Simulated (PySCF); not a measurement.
A molecule has these computed properties:

| Item | Value |
|---|---|
| orbital gap (PBE/def2-TZVP, PySCF; gas phase, geometry PBE0-D3(BJ)/def2-SVP) | 5.35 eV |
| dipole moment (PBE/def2-TZVP, PySCF; gas phase, geometry PBE0-D3(BJ)/def2-SVP) | 1.63 D |
| mean static polarisability (PBE/def2-TZVP, PySCF; gas phase, geometry PBE0-D3(BJ)/def2-SVP) | 45.0 bohr³ |
| dipole moment (CAM-B3LYP/def2-TZVP, PySCF; gas phase, geometry PBE0-D3(BJ)/def2-SVP) | 1.78 D |
| highest occupied level (PBE/def2-TZVP, PySCF; gas phase, geometry PBE0-D3(BJ)/def2-SVP) | -8.48 eV |
| highest occupied level (CAM-B3LYP/def2-TZVP, PySCF; gas phase, geometry PBE0-D3(BJ)/def2-SVP) | -11.26 eV |
| orbital gap (CAM-B3LYP/def2-TZVP, PySCF; gas phase, geometry PBE0-D3(BJ)/def2-SVP) | 10.17 eV |
| mean static polarisability (CAM-B3LYP/def2-TZVP, PySCF; gas phase, geometry PBE0-D3(BJ)/def2-SVP) | 42.5 bohr³ |

### Question
Identify it.
(A) H4FN2NbS (SMILES [NH2][Nb]([NH2])([F])=[S])
(B) C2H6GeO3 (SMILES C[C](=O)[GeH]([OH])[OH])
(C) BrF3Ge (SMILES [F][Ge]([F])([F])[Br])
(D) C4H5F (SMILES C=C/C=C/F)

### Answer
C, BrF3Ge (SMILES [F][Ge]([F])([F])[Br]). The others differ: C4H5F (SMILES C=C/C=C/F) has highest occupied level -5.66 eV (PBE/def2-TZVP, PySCF; gas phase, geometry r2SCAN-D4/def2-SVP) and orbital gap 3.87 eV (PBE/def2-TZVP, PySCF; gas phase, geometry r2SCAN-D4/def2-SVP); C2H6GeO3 (SMILES C[C](=O)[GeH]([OH])[OH]) has orbital gap 3.10 eV (PBE/def2-TZVP, PySCF) and highest occupied level -5.52 eV (PBE/def2-TZVP, PySCF); H4FN2NbS (SMILES [NH2][Nb]([NH2])([F])=[S]) has orbital gap 3.78 eV (PBE/def2-TZVP, PySCF; gas phase, geometry B3LYP-D3(BJ)/def2-SVP) and highest occupied level -6.39 eV (PBE/def2-TZVP, PySCF; gas phase, geometry B3LYP-D3(BJ)/def2-SVP).
